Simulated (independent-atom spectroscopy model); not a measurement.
Calculated core-loss signals from Born partial cross sections, each subshell integrated from its own tabulated edge; fine structure, white lines and giant resonances are missing. Listed are K, p, d and f edges from 35 to 3200 eV; where a pair is split by more than 0.35 of the window only the lower edge is given, and overlap of windows is ignored. Conditions: 80 keV beam, collection semi-angle 10 mrad, window 50 eV.

Task: Which composition gives this spectrum?

| edge (eV) | relative intensity |
| --- | --- |
| 66 | 63.8 |
| 295 | 100.0 |
| 532 | 5.4 |
| 853 | 2.2 |

In this model the signal per atom, relative to the largest, is 1.00 for the peak at 66, 0.784 for the peak at 295, 0.0427 for the peak at 532.

A. K₃Ni₂O₄
B. K₂NiO₂
C. K₃NiO₂
D. K₄Ni₃O₆

Result: B. Assignments: 66 Ni M2,3, 295 K L2,3, 532 O K, 853 Ni L2,3. Intensity over signal per atom gives Ni 63.8/1.00 ≈ 64, K 100.0/0.784 ≈ 130, O 5.4/0.0427 ≈ 130, in the ratio 1 : 2 : 2.
